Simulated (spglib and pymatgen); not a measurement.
Here is the system:

```
Ca(CdAs)2
1.0
    4.41388     0.00000     0.00000
   -2.20694     3.82253     0.00000
    0.00000     0.00000     7.20606
Ca Cd As
1 2 2
Direct
  0.00000   0.00000   0.00000
  0.33333   0.66667   0.63325
  0.66667   0.33333   0.36675
  0.33333   0.66667   0.23766
  0.66667   0.33333   0.76234
```

Problem. Reduce this cell to its standard setting and name the space group.

Solution. Trigonal, point group -3m, Pearson symbol hP5; the primitive cell holds 5 atoms. Sites, in one of the equivalent choices of origin:

Space group P-3m1 (No. 164); a = b = 4.414 Å, c = 7.206 Å, α = β = 90.00°, γ = 120.00°

```json
[
 {"atom": "Ca", "site": "1a", "symmetry": "-3m.", "x": "0.0000", "y": "0.0000", "z": "0.0000"},
 {"atom": "Cd", "site": "2d", "symmetry": "3m.", "x": "0.6667", "y": "0.3333", "z": "0.3668"},
 {"atom": "As", "site": "2d", "symmetry": "3m.", "x": "0.3333", "y": "0.6667", "z": "0.2377"}
]
```

The structure is the DFT-relaxed one (GGA, GGA+U or r2SCAN) of Materials Project entry mp-7067. By spglib and pymatgen, symprec 0.01 Å.
